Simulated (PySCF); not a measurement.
CHCl (SMILES [CH]Cl): properties at several levels of theory

```csv
quantity,value,level,conditions
dipole moment,1.53 D,"M06-2X/def2-TZVPD, PySCF",[1]
dipole moment,1.60 D,"PBE/def2-TZVPD, PySCF",[2]
dipole moment,1.59 D,"PBE/def2-TZVPD, PySCF",[1]
dipole moment,1.57 D,"PBE0/def2-TZVPD, PySCF",[2]
dipole moment,1.58 D,"r2SCAN/def2-TZVPD, PySCF",[1]
highest occupied level,-8.35 eV,"M06-2X/def2-TZVPD, PySCF",[1]
highest occupied level,-5.65 eV,"PBE/def2-TZVPD, PySCF",[2]
highest occupied level,-5.64 eV,"PBE/def2-TZVPD, PySCF",[1]
highest occupied level,-7.04 eV,"PBE0/def2-TZVPD, PySCF",[2]
highest occupied level,-5.92 eV,"r2SCAN/def2-TZVPD, PySCF",[1]
mean static polarisability,28.6 bohr³,"M06-2X/def2-TZVPD, PySCF",[1]
mean static polarisability,29.9 bohr³,"PBE/def2-TZVPD, PySCF",[2]
mean static polarisability,29.9 bohr³,"PBE/def2-TZVPD, PySCF",[1]
mean static polarisability,28.8 bohr³,"PBE0/def2-TZVPD, PySCF",[2]
mean static polarisability,29.0 bohr³,"r2SCAN/def2-TZVPD, PySCF",[1]
orbital gap,6.18 eV,"M06-2X/def2-TZVPD, PySCF",[1]
orbital gap,1.17 eV,"PBE/def2-TZVPD, PySCF",[2]
orbital gap,1.17 eV,"PBE/def2-TZVPD, PySCF",[1]
orbital gap,3.73 eV,"PBE0/def2-TZVPD, PySCF",[2]
orbital gap,1.70 eV,"r2SCAN/def2-TZVPD, PySCF",[1]
```

[1] gas phase, geometry ωB97X-D3(BJ)/def2-TZVPD. [2] gas phase, geometry PBE0-D3(BJ)/def2-TZVPD.

Levels differ between rows, so values are not all on one footing.
